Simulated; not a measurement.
LaCl3:
```cif
data_Cl6La2
_chemical_formula_sum 'La2 Cl6'
_space_group_name_H-M_alt 'P63/m'
_space_group_IT_number 176
_space_group_name_Hall '-P 6c'
_cell_length_a 7.60690
_cell_length_b 7.60690
_cell_length_c 4.37775
_cell_angle_alpha 90.000
_cell_angle_beta 90.000
_cell_angle_gamma 120.000
loop_
_atom_site_label
_atom_site_type_symbol
_atom_site_symmetry_multiplicity
_atom_site_Wyckoff_symbol
_atom_site_fract_x
_atom_site_fract_y
_atom_site_fract_z
_atom_site_occupancy
La1 La 2 c 0.33333 0.66667 0.25000 1
Cl1 Cl 6 h 0.39190 0.30533 0.25000 1
```

Relaxed with PBE.

Q: Which orbitals make up the states near the band edges in PBE in a plane-wave PAW code?

A: Top 1 eV of the valence band: Cl 3p 94 %. Bottom 1 eV of the conduction band: La 4f 97 %. Projections are on Löwdin-orthogonalised atomic valence shells; empty p or d shells of many metals are not among them.

Q: Tabulate the density of states.

A: States/eV per cell of 8 atoms, in 0.25 eV bins, energy from the valence-band maximum.

```csv
E (eV),total,Cl 3p,La 4f,La 5d
-7.85,0.00,0.00,0.00,0.00
-7.60,0.00,0.00,0.00,0.00
-7.35,0.00,0.00,0.00,0.00
-7.10,0.00,0.00,0.00,0.00
-6.85,0.00,0.00,0.00,0.00
-6.60,0.00,0.00,0.00,0.00
-6.35,0.00,0.00,0.00,0.00
-6.10,0.00,0.00,0.00,0.00
-5.85,0.00,0.00,0.00,0.00
-5.60,0.00,0.00,0.00,0.00
-5.35,0.00,0.00,0.00,0.00
-5.10,0.00,0.00,0.00,0.00
-4.85,0.00,0.00,0.00,0.00
-4.60,0.00,0.00,0.00,0.00
-4.35,0.00,0.00,0.00,0.00
-4.10,0.00,0.00,0.00,0.00
-3.85,0.00,0.00,0.00,0.00
-3.60,0.00,0.00,0.00,0.00
-3.35,0.00,0.00,0.00,0.00
-3.10,0.12,0.09,0.00,0.02
-2.85,11.08,8.88,0.04,1.42
-2.60,10.77,8.75,0.04,1.52
-2.35,8.53,7.15,0.06,0.99
-2.10,13.80,11.77,0.11,1.42
-1.85,8.95,7.87,0.11,0.66
-1.60,11.30,9.99,0.16,0.78
-1.35,14.96,13.38,0.27,1.01
-1.10,15.17,13.79,0.28,0.81
-0.85,12.00,11.13,0.22,0.46
-0.60,13.53,12.64,0.21,0.46
-0.35,14.83,14.05,0.22,0.38
-0.10,8.97,8.64,0.09,0.13
0.15,0.00,0.00,0.00,0.00
0.40,0.00,0.00,0.00,0.00
0.65,0.00,0.00,0.00,0.00
0.90,0.00,0.00,0.00,0.00
1.15,0.00,0.00,0.00,0.00
1.40,0.00,0.00,0.00,0.00
1.65,0.00,0.00,0.00,0.00
1.90,0.00,0.00,0.00,0.00
2.15,0.00,0.00,0.00,0.00
2.40,0.00,0.00,0.00,0.00
2.65,0.00,0.00,0.00,0.00
2.90,0.00,0.00,0.00,0.00
3.15,0.00,0.00,0.00,0.00
3.40,0.00,0.00,0.00,0.00
3.65,13.40,0.07,12.92,0.29
3.90,98.59,1.32,95.27,1.58
4.15,0.00,0.00,0.00,0.00
4.40,0.00,0.00,0.00,0.00
4.65,0.00,0.00,0.00,0.00
```

Space group P6_3/m. The first step of the workflow began from a Materials Project structure, measured or hypothetical; the Crystallography Open Database copy checked does not list it. Whether it is the stable phase at ambient conditions was not checked. Symmetry was held in the PBE relaxation; whether a distortion lowers the energy is not shown. Spin–orbit coupling is left out wherever it is not named.

Potentials: the later of the program's two PAW sets.
